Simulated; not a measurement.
# Data sheet: AlBN2 (DFT)

AlBN₂:
```
CELL_PARAMETERS angstrom
      2.84984     0.00000     0.00000
     -1.42492     2.46803     0.00000
      0.00000     0.00000     4.66471
ATOMIC_POSITIONS crystal
  B  0.33333 0.66667 0.01908
  N  0.33333 0.66667 0.34420
  Al 0.66667 0.33333 0.50070
  N  0.66667 0.33333 0.90602
```

Space group P3m1 (No. 156); conventional cell a = b = 2.8498 Å, c = 4.6647 Å, α = β = 90.00°, γ = 120.00°.

Method: the unnamed program at the PBEsol level (PAW). Geometry: relaxed at this level of theory. Other levels are named where they apply.

Cell and energy:

```json
{
  "volume_per_atom": "8.20 Å³",
  "density": "3.33 g/cm³",
  "Formation energy from the elements (no fitted shifts)": "-1.02 eV/atom"
}
```

Electronic structure:

```json
{
 "band_gap": "4.04 eV (indirect)",
 "valence_band_maximum": "at Γ",
 "conduction_band_minimum": "at K (2 equivalent valleys)",
 "smallest_direct_gap_on_the_standard_path": "5.00 eV",
 "electron_effective_mass": "0.35, 0.62, 0.62 mₑ (principal values)",
 "Hole effective mass, band 1 of 2 at the edge": "4.0 along x, 3.9 along z (mₑ)",
 "Hole effective mass, band 2 of 2 at the edge": "0.32 along x, 3.9 along z (mₑ)",
 "HSE06 gap on the PBEsol cell": "5.46 eV"
}
```

Mechanics:

```json
{
 "Bulk modulus (Birch–Murnaghan fit)": "2490 kbar",
 "Pressure derivative B′": "3.8",
 "Elastic constants (relaxed ions, GPa)": "C11 = 434, C12 = 162, C13 = 114, C14 = -27.3, C33 = 636, C44 = 118",
 "mechanical_stability": "stable (all eigenvalues of C positive)",
 "hill_bulk_and_shear_moduli": "252 and 141 GPa",
 "Young's modulus": "356 GPa",
 "Poisson's ratio": "0.26",
 "debye_temperature_from_the_elastic_constants": "1070 K",
 "Piezoelectric stress constants (proper, relaxed ions, C/m²)": "e15 = e24 = -0.44, e16 = e21 = 2.10, e22 = -2.10, e31 = e32 = -0.24, e33 = 0.59"
}
```

Dielectric response:

```json
{
 "Electronic dielectric constant ε∞ (DFPT)": "4.94 (xx = yy), 4.95 (zz)",
 "Static dielectric constant ε0 (ions relaxed, cell fixed)": "11.3 (xx = yy), 8.52 (zz)",
 "Born charges (a third of the trace)": "B +2.17, N -2.46 to -2.33, Al +2.62 e",
 "Largest static χ(2) component": "8.3 pm/V"
}
```

Phonons:

```json
{
 "Highest zone-centre frequency (without LO–TO term)": "1017 cm^-1",
 "zone_centre_stability": "no imaginary mode at Γ",
 "dynamical_stability_on_the_path": "stable (no imaginary branch)",
 "zero_point_energy": "113.0 meV/atom",
 "Vibrational entropy at 300 K": "8.4 J/(K·mol of atoms)"
}
```

The start of the workflow was typed in or built on a structure type; neither database checked (COD, Materials Project) lists it. Its standing as an ambient phase is unchecked. The PBEsol relaxation kept the symmetry of its start. Signs of piezoelectric constants follow the polarity of the cell as given. The references are the lowest solids computed at this level, not always the standard phases (solids in place of the gases).

Potentials: the earlier of the program's two PAW sets. The files were generated under PBE; for other functionals the program regenerates the frozen cores, and for LDA and PBEsol the local potential too.
